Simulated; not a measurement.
Ta2SiN:
```xyz
8
Lattice="3.1922 0.0000 0.0000 -1.5961 2.7645 0.0000 0.0000 0.0000 12.0801" Properties=species:S:1:pos:R:3 pbc="T T T"
Si     0.0000     1.8430     9.0600
Si     1.5961     0.9215     3.0200
Ta     0.0000     1.8430     1.1462
Ta     1.5961     0.9215     7.1862
Ta     1.5961     0.9215    10.9339
Ta     0.0000     1.8430     4.8938
N      0.0000     0.0000     0.0000
N      0.0000     0.0000     6.0400
```

This is the PBEsol-relaxed structure.

Q: All from DFT-PBEsol with PAW potentials, unless another level is named. Predict the electronic character.

A: metallic (no gap).

Q: What about the formation energy from the elements (no fitted shifts)?

A: -0.71 eV/atom.

Q: Predict the density of states at the Fermi level.

A: 0.36 states/eV per atom (mean over ±0.08 eV).

Space group P6_3/mmc. The start of the workflow was typed in or built on a structure type; neither database checked (COD, Materials Project) lists it. Whether it is the stable phase at ambient conditions was not checked. The cell was relaxed with PBEsol under the symmetry of its start; its stability against distortions is not shown here. No spin polarisation was allowed. The references are the lowest solids computed at this level, not always the standard phases (solids in place of the gases). Spin–orbit coupling is left out wherever it is not named.

Potentials: the earlier of the program's two PAW sets. The files were generated under PBE; for other functionals the program regenerates the frozen cores, and for LDA and PBEsol the local potential too.
